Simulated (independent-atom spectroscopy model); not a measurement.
Simulated ion backscattering from a thin film (Rutherford cross sections with L'Ecuyer screening, mean atomic weights, no energy loss or resonances); ideal resolution, and atoms about as light as the ion give no peak. Conditions: 2 MeV ⁴He ions, scattering angle 170°.

**Question.** Every element of the compound shows at least one peak. Which elements are present, and in what ratio?

```
energy (keV)  relative intensity
         725                 5.3
         856                 1.7
        1105                 3.8
        1668               100.0
```

In this model the signal per atom, relative to the largest, is 0.0394 for the peak at 725, 0.0518 for the peak at 856, 0.113 for the peak at 1105, 1.00 for the peak at 1668.

**Answer.** Sr₃AlO₄F. Assignments: 725 O, 856 F, 1105 Al, 1668 Sr. Intensity over signal per atom gives O 5.3/0.0394 ≈ 130, F 1.7/0.0518 ≈ 33, Al 3.8/0.113 ≈ 33, Sr 100.0/1.00 ≈ 100, in the ratio 4 : 1 : 1 : 3.
